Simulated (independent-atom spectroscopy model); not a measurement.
Model calculation of the specular X-ray reflectivity by Parratt recursion with Névot-Croce roughness and Henke factors; no beam divergence or background; θ is the grazing angle of incidence, not 2θ. Photon energy 10000 eV (λ = 1.2398 Å).

Q: A film of IrO₂ lies on SiC (density 3.21 g/cm³, roughness 0.95 nm). What thickness, density and surface roughness give this curve?

(θ (°), log₁₀ R): (0.070, -0.01), (0.090, -0.01), (0.110, -0.02), (0.130, -0.02), (0.150, -0.02), (0.170, -0.03), (0.190, -0.03), (0.210, -0.04), (0.230, -0.05), (0.250, -0.06), (0.270, -0.07), (0.290, -0.08), (0.310, -0.12), (0.330, -0.20), (0.350, -0.59), (0.370, -0.68), (0.390, -1.21), (0.410, -0.98), (0.430, -1.31), (0.450, -1.67), (0.470, -1.35), (0.490, -1.55), (0.510, -2.12), (0.530, -1.83), (0.550, -1.71), (0.570, -2.04), (0.590, -2.48), (0.610, -2.12), (0.630, -2.04), (0.650, -2.35), (0.670, -2.77), (0.690, -2.46), (0.710, -2.34), (0.730, -2.56), (0.750, -3.00), (0.770, -2.83), (0.790, -2.63), (0.810, -2.74), (0.830, -3.12), (0.850, -3.20)

A: The curve was made with thickness 36.9 nm, density 10.77 g/cm³ and roughness 0.55 nm. In a fit the fringe spacing fixes the thickness, the fringe contrast, and the critical angle where the film's is the higher one, the density, and the decay at high angle the roughness.
